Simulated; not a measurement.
Problem. BaMg$_{2}$Sb$_{2}$ in space group P-3m1 (No. 164; Ba on 1a, Mg on 2d, Sb on 2d) is relaxed with r²SCAN in a plane-wave PAW code. What lattice parameters of the conventional cell result?

Solution. a = 4.790 Å, c = 8.192 Å.

Problem. Give the free coordinates with the occupied sites.

Solution. In one choice of origin and axes:

```
atom  site  symmetry       x       y       z
----  ----  --------  ------  ------  ------
Ba      1a      -3m.  0.0000  0.0000  0.0000
Mg      2d       3m.  0.6667  0.3333  0.3768
Sb      2d       3m.  0.3333  0.6667  0.2693
```

Problem. Is it a metal or does it have a gap at this level?

Solution. A gap of 1.20 eV, indirect.

The first step of the workflow began from a Materials Project structure, measured or hypothetical; the Crystallography Open Database files this formula in space group No. 164, but the cells were not matched. Its standing as an ambient phase is unchecked. The cell was relaxed with r²SCAN under the symmetry of its start; its stability against distortions is not shown here. Scalar-relativistic: spin–orbit coupling is off unless named, which matters more the heavier the elements.

Potentials: the later of the program's two PAW sets.
